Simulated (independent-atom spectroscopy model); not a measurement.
## Ion backscattering of Nd₂MnFe₃Ge₄

Material: Nd₂MnFe₃Ge₄, density 7.407 g/cm³ (from a DFT-relaxed cell). Simulated ion backscattering from a thin film (Rutherford cross sections with L'Ecuyer screening, mean atomic weights, no energy loss or resonances); ideal resolution, and atoms about as light as the ion give no peak.

Input settings:

```yaml
task: "rbs"
elements: ["Nd", "Mn", "Fe", "Ge"]
counts: [2, 1, 3, 4]
density: 7.407   # g/cm^3
ion: "He"
ion_energy: 2.3   # MeV
scattering_angle: 165   # deg
```

Conditions: 2.3 MeV ⁴He ions, scattering angle 165°.

```csv
energy (keV),assignment,relative intensity,kinematic factor,cross section (b/sr)
1726,Mn,8.7,0.7505,0.625
1734,Fe,28.1,0.7540,0.676
1852,Ge,57.0,0.8050,1.03
2062,Nd,100.0,0.8966,3.61
```
